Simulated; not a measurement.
Here is an unrelaxed guess for Ni3Rh.

```xyz
4
Lattice="-2.3411 2.3411 2.3411 2.3411 -2.3411 2.3411 2.3411 2.3411 -2.3411" Properties=species:S:1:pos:R:3 pbc="T T T"
Ni    2.3411    0.0000    0.0000
Ni    0.0000    2.3411    0.0000
Ni    0.0000    0.0000    2.3411
Rh    0.0000    0.0000    0.0000
```

These are results of DFT PBE, scalar-relativistic, plane waves, PAW, not measurements. Settings: cutoff 420 eV, Γ-centred mesh 6×6×6 on the computed 4-atom cell, Gaussian smearing of 0.10 eV; collinear spin from starting moments 2.0 2.0 2.0 0.0 μB.

Formation energies are uncorrected and refer to the elements' standard structures at the same level.

**Question.** Estimate its pressure, forces and energy as it stands.

**Answer.** The pressure is 11.4 GPa (it wants to expand), the largest force is 0.00 eV/Å (symmetry fixes the atoms), and the energy is +0.77 eV/atom against the elements. The shortest distance is 2.34 Å.

**Question.** How much does it gain on relaxing, and where does it end?

**Answer.** Relaxing gains under 0.1 eV/atom (the start's value is from the coarse mesh, so the gain is rough) in 9 ionic steps and ends at +0.74 eV/atom on the finer mesh. The symmetry stays Im-3m (No. 229). The volume per atom grows by 6.7 %, from 12.8 to 13.7 Å³. The shortest distance goes from 2.34 Å (Ni–Rh and Ni–Ni) to 2.39 Å (Ni–Rh and Ni–Ni). Conventional cell: a = 4.784 Å. Ni is surrounded by 2 Rh at 2.39 Å and 4 Ni at 2.39 Å; Rh is surrounded by 6 Ni at 2.39 Å.

The last run used collinear spin, a 14×14×14 mesh for its 4-atom cell and Gaussian smearing of 0.10 eV. The magnetic state reached may not be the lowest. The relaxation can't lower the symmetry of the start. A structure relaxed within its symmetry needn't be a true minimum.

Wall-clock times with 4 atoms in the input, where recorded: PBE single point, 8.2 s; PBE cell relaxation (2 runs), 26 s to 3 min each. They ran on one thread of Arm Neoverse V2. Launch command: `dft run input.yaml --threads 1 --pin off --max-ram 2560MiB --backend cpu --events-out ev --progress --plain --runs-dir out`. Each time covers all that its run computed. The hosts were shared, and the program was a development build.
